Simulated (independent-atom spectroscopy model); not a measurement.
**X-ray reflectivity of AlAs / GaN**

Simulated: specular X-ray reflectivity by Parratt recursion with Névot-Croce roughness and Henke factors; no beam divergence or background; θ is the grazing angle of incidence, not 2θ. Photon energy 8047.8 eV; layers from the top.

```csv
layer,density (g/cm³),thickness (nm),roughness of its top (nm)
AlAs,3.69,3.58,0.1
GaN,6.15,substrate,0.87
```

| θ (°) | log₁₀ R |
| --- | --- |
| 0.1 | -0.01 |
| 0.15 | -0.01 |
| 0.2 | -0.02 |
| 0.25 | -0.03 |
| 0.3 | -0.05 |
| 0.35 | -0.60 |
| 0.4 | -1.34 |
| 0.45 | -1.86 |
| 0.5 | -2.33 |
| 0.55 | -2.78 |
| 0.6 | -3.19 |
| 0.65 | -3.45 |
| 0.7 | -3.49 |
| 0.75 | -3.43 |
| 0.8 | -3.38 |
| 0.85 | -3.35 |
| 0.9 | -3.35 |
| 0.95 | -3.37 |
| 1 | -3.40 |
| 1.05 | -3.45 |
| 1.1 | -3.51 |
| 1.15 | -3.58 |
| 1.2 | -3.65 |
| 1.25 | -3.74 |
| 1.3 | -3.82 |
| 1.35 | -3.92 |
| 1.4 | -4.01 |
| 1.45 | -4.10 |
| 1.5 | -4.20 |
| 1.55 | -4.28 |
| 1.6 | -4.37 |
| 1.65 | -4.44 |
| 1.7 | -4.51 |
| 1.75 | -4.57 |
| 1.8 | -4.62 |
| 1.85 | -4.66 |
| 1.9 | -4.70 |
| 1.95 | -4.74 |
| 2 | -4.78 |
| 2.05 | -4.82 |
| 2.1 | -4.85 |
| 2.15 | -4.89 |
| 2.2 | -4.93 |
| 2.25 | -4.97 |
| 2.3 | -5.01 |
| 2.35 | -5.05 |
| 2.4 | -5.08 |
| 2.45 | -5.12 |
| 2.5 | -5.16 |
| 2.55 | -5.20 |

The reflectivity stays below one half from 0.35° on. Away from its ends the grid shows 1 minimum deeper than 0.02 in log₁₀ R, and log₁₀ R is -5.2 at 2.55°.
